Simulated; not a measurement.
Mg₂SnO₄ (spinel, Fd-3m), DFT-PBEsol with PAW potentials. The conduction-band minimum lies at Γ, with 1 equivalent valley. Second derivatives d²E/dk² of the lowest band at one valley (eV·Å²), along Cartesian directions:

| direction | d²E/dk² |
|---|---|
| [100] | 29.14 |
| [010] | 29.14 |
| [001] | 29.14 |
| [110] | 29.14 |
| [101] | 29.14 |
| [011] | 29.14 |

Question: Find the principal effective masses, the density-of-states mass and the conductivity mass.

Answer: Off-diagonal terms follow from H_xy = H[110] − (H_xx + H_yy)/2, and m*/mₑ = 7.620 eV·Å² over each eigenvalue: 0.26, 0.26, 0.26. One valley's DOS mass (m₁m₂m₃)^(1/3) = 0.26, conductivity mass 3/(Σ 1/mᵢ) = 0.26 mₑ.

Question: What effective density of states Nc follows at 300 K for parabolic valleys?

Answer: Nc = 2.509e19 × 1 × (0.26)^(3/2) ≈ 3.3e18 cm⁻³.

Question: With the computed static dielectric constant 9.88 (mean of the diagonal), estimate a hydrogenic donor's binding energy and radius.

Answer: E = 13.606 eV × 0.26/9.88² ≈ 36 meV; a = 0.529 Å × ε/m* ≈ 20 Å. Semilocal masses tend to be too small when the gap is underestimated.

The cell is a constructed one: a structure type filled with these elements; the Crystallography Open Database copy checked does not list it. Its standing as an ambient phase is unchecked. The cell was relaxed with PBEsol under the symmetry of its start; its stability against distortions is not shown here. Spin–orbit coupling is left out wherever it is not named.

Potentials: the earlier of the program's two PAW sets. The files were generated under PBE; for other functionals the program regenerates the frozen cores, and for LDA and PBEsol the local potential too.
